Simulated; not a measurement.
CdSn2O:
```xyz
4
Lattice="1.9557 1.1291 7.2572 -1.9557 1.1291 7.2572 0.0000 -2.2582 7.2572" Properties=species:S:1:pos:R:3 pbc="T T T"
Cd     0.0000     0.0000    21.1268
O      0.0000     0.0000    18.8478
Sn     0.0000     0.0000    11.4357
Sn     0.0000     0.0000     8.4606
```

Relaxed with r²SCAN.

Map the electron localisation function on the plane through (0.970, 0.970, 0.970) spanned by u = [1, 0, 0] and v = [-1, 1, 1] in lattice vectors, from r²SCAN (plane waves, PAW).

x is the fraction of u, y of v (the angle between them is 49°; rows are the nearest grid lines); atoms in the plane: Cd at (0.00, 0.00), O at (0.79, 0.90), Sn at (0.11, 0.55), Sn at (0.84, 0.42).
```
|@@#=-:::-::....      .:+*#%%%#*-..-=#@@|
|*%%*=-:::--::...      .-*#%%##%%#-..-=*|
|=+++=-::::-:::...      :+#%%*=+#%#-..-=|
|.:----::.::::::....     .=*%%#==*%%*:..|
|...........::.......      .=*%%%%%%#+-.|
|:....................       .-+*###*=-:|
|..::::.......    ......       :-=+==-:.|
|:::-=++=-:..      .....::...    ....:::|
|....:-=+**=-..    ..::----===--:::::::.|
|.     .-=+**=:.....::--------==+++=--:.|
|:      :-=**+-:....::-=--------=+**=--:|
|-:.     .-=+*+-:....:-==--:::.::-=+**=-|
|*=-:..  .:--=+=-....:-===--:     .-=+#*|
|***=------------.. ...:=+=--:      .-=*|
|=**+=----------:..   .:-=+=--.      :-=|
|-=+++=--:::::::..     ..:=++=-:.    .:-|
|--===-::......          ..:-=+=--:::::-|
|---==-:.                  ..:--====----|
|-----::.                   ..:::--===--|
|-=--::..                    .......::--|
|:::--:...                    ..::----::|
|=-::::::...          .::::::....:-=+++=|
|*=-::::::...         .:-=++=-:..:-=*%%*|
|@@#=-:::-::....      .:+*#%%%#*-..-=#@@|
```
Scale: ten equal steps from 0.000 (start of ' ') to 0.975 (end of '@'), in the order ' .:-=+*#%@'; x runs from 0.000 to 1.00, y from 0.000 (bottom) to 1.00 (top).

The density is the valence pseudo-density with augmentation charge, so density and ELF within about 1 Å of a nucleus are not all-electron values.

Space group R3m. The start of the workflow was typed in or built on a structure type; neither database checked (COD, Materials Project) lists it. Its standing as an ambient phase is unchecked. The cell was relaxed with r²SCAN under the symmetry of its start; whether a distortion lowers the energy is not shown. The volume moved by 23 % from the start of the relaxation. Spin–orbit coupling is left out wherever it is not named.

Potentials: the earlier of the program's two PAW sets. The files were generated under PBE; for other functionals the program regenerates the frozen cores, and for LDA and PBEsol the local potential too.
